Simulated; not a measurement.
Ge (diamond), relaxed and computed with several functionals (plane waves, PAW).

| functional | a (Å) | gap (eV) | B₀ by P(V) fit (GPa) |
|---|---|---|---|
| r²SCAN+D4 | 5.654 | 0.46 | 72.8 |
| PBE+D3(BJ) | ? | ? | ? |
| LDA | 5.621 | none | 71.7 |

Some entries are withheld; supply them.


- PBE+D3(BJ), a (Å): 5.700
- PBE+D3(BJ), gap (eV): none
- PBE+D3(BJ), B₀ by P(V) fit (GPa): 62.3

All cells were relaxed under the symmetry of their starts (and spin orders); stability against distortions was not tested throughout. Scalar-relativistic: spin–orbit coupling is off unless named, which matters more the heavier the elements.

Potentials: the earlier of the program's two PAW sets. The files were generated under PBE; for other functionals the program regenerates the frozen cores, and for LDA and PBEsol the local potential too.

The program is a plane-wave DFT code.
